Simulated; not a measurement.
Au₂S in space group Pn-3m (No. 224; S on 2a, Au on 4b) under volume change, DFT-PBE with PAW potentials, scaled uniformly.

| V (Å³/atom) | E − E(relaxed) (meV/atom) | P (GPa) | gap on the k-mesh (eV) |
|---|---|---|---|
| 22.940 | 53.1 | 8.26 | 1.81 |
| 23.696 | 22.1 | 4.98 | 1.96 |
| 24.452 | 5.2 | 2.26 | 2.11 |
| 25.209 | 0.0 | 0.00 | 1.97 |
| 25.965 | 4.6 | -1.87 | 1.82 |
| 26.721 | 17.2 | -3.42 | 1.67 |
| 27.477 | 36.4 | -4.70 | 1.54 |

Q: What does a third-order Birch–Murnaghan fit give for V₀, B₀ and B′?

A: V₀ = 25.21 Å³/atom, B₀ = 68.4 GPa, B′ = 5.2.

The workflow started from an entry of the Crystallography Open Database (COD). Whether it is the stable phase at ambient conditions was not checked. The PBE relaxation kept the symmetry of its start; its stability against distortions is not shown here. The volume moved by 20 % from the start of the relaxation. Scalar-relativistic: spin–orbit coupling is off unless named, which matters more the heavier the elements.

Potentials: the later of the program's two PAW sets.
